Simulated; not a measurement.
# HSE06 gap against PBE gap: a fit and a prediction

Computed values for 9 crystals follow; one value of HSE06 gap is withheld.

Where the numbers come from: the PBE gap: PBE, on the PBE cell; the HSE06 gap: HSE06, on the PBE cell. The D3 dispersion term is added in values of the rows MoS2, HfS2, SiSe2.

Runs started from generated or typed cells of the structure named: 3C-SiC; HfO2; CdSe; ZnO; CdS; ZnS. Over 15 meV/atom above the lowest phase of their formula at hand: HfO2 (48 meV/atom, r²SCAN). Known as high-temperature phases, here as static cells: HfO2. Spin–orbit coupling is left out unless named; in separate runs it moves the gap by CdSe −0.12 eV (r²SCAN); it moves the gap of MoS2, HfO2, HfS2, CdS, SiSe2 by under 0.05 eV.

| crystal | PBE gap (eV) | HSE06 gap (eV) |
|---|---|---|
| MoS2 (P6₃/mmc) | 0.77 | 1.31 |
| 3C-SiC | 1.37 | 2.24 |
| HfO2 (P4₂/nmc) | 4.67 | 6.31 |
| HfS2 (CdI2 type) | 0.85 | 1.65 |
| CdSe (wurtzite) | 0.54 | 1.46 |
| ZnO (wurtzite) | 0.74 | 2.43 |
| CdS (wurtzite) | 1.11 | 2.12 |
| ZnS (wurtzite) | 2.08 | 3.30 |
| SiSe2 (Ibam) | 1.48 | [?] |

Question: Use the 8 complete rows to fit a straight line of HSE06 gap on PBE gap, then estimate HSE06 gap for SiSe2.

Answer: Means: x̄ = 1.516, ȳ = 2.603. Sums of products about the means: Sxx = 13.01, Sxy = 15.18. Slope k = 15.18/13.01 = 1.17; intercept c = 2.603 − (1.17) × 1.516 = 0.829; r² = 0.96. For SiSe2, x = 1.48, so y = 0.829 + (1.17) × 1.48 = 2.561, or 2.56 eV.

Check against the run. The calculation gives 2.40 eV, 6 % below the estimate. The fitted rows scatter by 0.36 eV (standard error of the fit), so this miss is within the scatter; the row farthest from the line is ZnO. The usual reason for the trend: both levels see the same bonding; the dearer one adds an opening that grows slowly with the gap. The line is a summary of these rows, no law.

Where several phases of a formula are at hand, those over 0.1 eV/atom above the lowest were not drawn (by r²SCAN where it compared them, else by the largest value; a layered or molecular lowest phase counts only with a dispersion term); other phases could lie lower still. Crystals of Pb, Bi, Tl or Hg, those whose gap spin–orbit coupling moves by over 0.3 eV, and those of Te, I or Sb with no such test at hand were not drawn. The rows are a sample with a lean to familiar crystals, kept because the fitted rows follow a line with r² over 0.75 in the expected sense, which many samples do not; the withheld row is never an end of the range. Limits of the draw: first gap over 0.2 eV; no magnets, V to Ni, Ru, Rh, Os or Ir; no unfamiliar magnets, and cubic perovskites only if shown or known to be stable. As a rule kept out of such tables: 4f compounds, open-shell compounds run without a Hubbard term, cells found unstable in the tests at hand, cells close to a higher symmetry, and runs set to a pressure or over 12 % in volume from the crystal's fullest run.
